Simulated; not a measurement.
Is this MgSe3 stable against decomposition?

Computed with DFT PBE, scalar-relativistic, plane waves, PAW. All cells share a 420 eV cutoff and Γ-centred k meshes spaced at most about 0.3 Å⁻¹ (about 0.25 or finer for metals, 2π included). No spin polarisation.

Energies over the elements count from the elements' standard structures at the same level, with no fitted energy shifts.

All energies are static (0 K, no zero-point motion). No dispersion correction is applied, so the spacing and binding between layers, chains or molecules are poorly described (MgSe3 I4/mmm). The reference form of Se is held partly by dispersion forces, which this level lacks.

The competitors are the elements and 2 reference phases of this chemical system (from databases or known types: MgSe, MgSe2), relaxed at the same level; other known phases may be missing.

The candidate was reached from: TaNi3 type (I4/mmm).

```
CELL_PARAMETERS angstrom
-1.85859 1.85859 8.79759
1.85859 -1.85859 8.79759
1.85859 1.85859 -8.79759
ATOMIC_POSITIONS crystal
Mg 0.00000 0.00000 0.00000
Se 0.75000 0.25000 0.50000
Se 0.25000 0.75000 0.50000
Se 0.50000 0.50000 0.00000
```

The lowest competing mixture at this composition:

```csv
phase,space group,source,share of atoms,ΔE_f (eV/atom)
Se,-,element,0.5000,0.000
MgSe,P6_3mc (No. 186),Materials Project,0.5000,-1.261
```

Question: What are the hull's energy here, the candidate's formation energy and its margin?

Answer: The hull lies at -0.630 eV/atom, the weighted sum of the last column. The candidate has -0.339 eV/atom, which is 0.29 eV/atom above it. The candidate matches no cell in the subsets of the Crystallography Open Database and the Materials Project at hand. A phase this far over the hull is unlikely to be made. It holds Se–Se nets (shortest 2.63 Å).
